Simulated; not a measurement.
NaCoTe: relaxation

The input file (plane waves):

```yaml
crystal:
  lattice:
    - [2.084551, 3.610545, 0.0]
    - [-2.084551, 3.610545, 0.0]
    - [0.0, 0.0, 9.301023]
  atoms:
    - { symbol: Co, position: [0.3333, 0.3334, 0.75] }
    - { symbol: Co, position: [0.6666, 0.6667, 0.25] }
    - { symbol: Na, position: [0.0, 0.0, 0.0] }
    - { symbol: Na, position: [0.0, 0.0, 0.5] }
    - { symbol: Te, position: [0.3333, 0.3334, 0.25] }
    - { symbol: Te, position: [0.6666, 0.6667, 0.75] }
  symmetry: { tolerance: 0.0003 }
kpoints:
  mp_grid: { grid: [5, 5, 2], shift: [0, 0, 0] }
magnetization:
  spin_polarized: false
scf:
  occupations: { method: gaussian, width: 0.0373 }
  max_iter: 75
hamiltonian:
  pseudopotentials: { kind: paw }
  xc: r2scan
basis:
  ecutwfc: 500
output:
  forces: true
  stress: true
  eigenvalues: true
relax:
  max_steps: 2
  cell: {}
```

Launch command:

```bash
dft run input.yaml --threads 1 --pin off --max-ram 2560MiB --backend cpu --events-out ev --progress --plain --runs-dir out
```

Origin of the cell: a known structure type with other elements, at an estimated volume, so it need not be a known compound.

Output (shortened):

```
Warning: the atoms were moved onto the symmetric positions of the space group found under crystal.symmetry.tolerance 3.0e-4 (fractional; no operation is sought that the atoms, as they stand i […]
The last accepted step is kept in <dir> (removed where the run ends without a failure and the disk answers)
Pseudopotentials: kind: paw
Pseudopotential: Co, paw, valence charge 17, recommended cutoff 500 eV (meta_gga), Co.paw
Pseudopotential: Na, paw, valence charge 9, recommended cutoff 500 eV (meta_gga), Na.paw
Pseudopotential: Te, paw, valence charge 16, recommended cutoff 500 eV (meta_gga), Te.paw
Functional definition: r2SCAN
  exchange = r2scan_x(k0 = k0, k1 = k1, a1 = a1)
  correlation = r2scan_c
Crystal: 6 atoms, lattice volume = 140.006 Å³
Basis set: ecut = 500 eV, 3615 PW (Γ), exchange–correlation on 128×128×288 points (64 copies of the dense FFT grid, shifted against one another)
[… 13 lines left out …]
Initial density: superposition of atomic densities (neutral atoms: chi_scale 0, normalization atom), corrected by the library's trained network
Functional: x = r2scan, c = r2scan; τ floored in thin density (d = 2e-4 eV/Å³)
SCF iter   1: F=—  HF=-27230.007782 eV  Δρ=2.68e-2  dr2=8.48e-1  dr2_τ=8.75e-2  defer=7
SCF iter   2: F=—  HF=-27230.092455 eV  Δρ=1.38e-2  dr2=2.62e-1  dr2_τ=1.88e-2  defer=28
SCF iter   3: F=—  HF=-27230.084492 eV  Δρ=1.01e-2  dr2=1.23e-1  dr2_τ=5.61e-3  defer=28
SCF iter   4: F=—  HF=-27230.068229 eV  Δρ=3.51e-3  dr2=1.01e-2  dr2_τ=2.32e-4  defer=28
SCF iter   5: F=—  HF=-27230.069606 eV  Δρ=3.87e-3  dr2=1.35e-2  dr2_τ=7.13e-5  defer=28
SCF iter   6: F=—  HF=-27230.067983 eV  Δρ=5.74e-4  dr2=3.36e-4  dr2_τ=1.96e-5  defer=28
SCF iter   7: F=—  HF=-27230.067963 eV  Δρ=6.34e-5  dr2=6.43e-6  dr2_τ=3.43e-7  defer=28
SCF iter   8: F=—  HF=-27230.068144 eV  Δρ=1.93e-5  dr2=6.42e-7  dr2_τ=5.79e-9  defer=28
SCF iter   9: F=-27230.068144 eV  HF=-27230.068144 eV  Δρ=3.96e-6  dr2=2.73e-8  dr2_τ=3.38e-9
relax step   1: F+E_penalty+E_count = -27230.068144 eV  Δ(F+E_penalty+E_count) = +0.000e0 eV  max|allowed force component| = 2.698e-17 eV/Å  Δτ_max = 0.0000 Å  P = -0.376 GPa  Ω = 140.006 Å³ […]
relax step   2: F+E_penalty+E_count = -27230.072552 eV  Δ(F+E_penalty+E_count) = -4.409e-3 eV  max|allowed force component| = 2.159e-17 eV/Å  Δτ_max = 0.0000 Å  P = -0.163 GPa  Ω = 138.709 Å³ […]
Error: variable-cell relaxation did not converge after 2 steps: max|allowed force component| = 2.16e-17 eV/Å (threshold 1.0e-2), largest principal stress residual = 3.46e-1 GPa on the free part of the cell (threshold 5.0e-2). […]
SCF 2 converged in 11 iterations: F = -27230.072552 eV  dr2 = 1.68e-11
Step failed. What follows is not a result of the run: it is the report of the last solve that finished, which converged after 11 SCF iterations.
Free energy (F): -27230.072552 eV
Harris-Foulkes:  -27230.072552 eV  (|F-HF|=7.28e-12)
Internal energy: -27230.065089 eV  (E = F + TS)
E sigma→0 (E₀):  -27230.068820 eV
Entropy (-TS):   -0.007464 eV (-1.244 meV/atom)
Fermi energy:    8.214038 eV
[… 21 lines left out …]
  atom   4  Na     0.000000    -0.000000     0.000000
  atom   5  Te    -0.000000     0.000000     0.000000
  atom   6  Te     0.000000    -0.000000     0.000000
  max |Σ_I F_I| component: 9.25e-18 eV/Å
--- Stress (GPa, compression-positive) ---
       -0.121404       0.000000       0.000000
        0.000000      -0.121404       0.000000
        0.000000       0.000000      -0.391309
  P = ⅓ Tr σ = -0.2114 GPa (-2.114 kbar)
End of that report.
this run last wrote the structure of step 2 to <dir>
```

Task: What went wrong?

Result: It holds too few relaxation steps: `relax.max_steps` typed as 2. The calculation stopped without meeting its thresholds.

Time: 22 s on 1 thread of Intel(R) Xeon(R) Platinum 8259CL CPU @ 2.50GHz (Skylake/Cascade Lake), with other jobs on the host, peak memory 0.82 GiB, from the program's own first density.
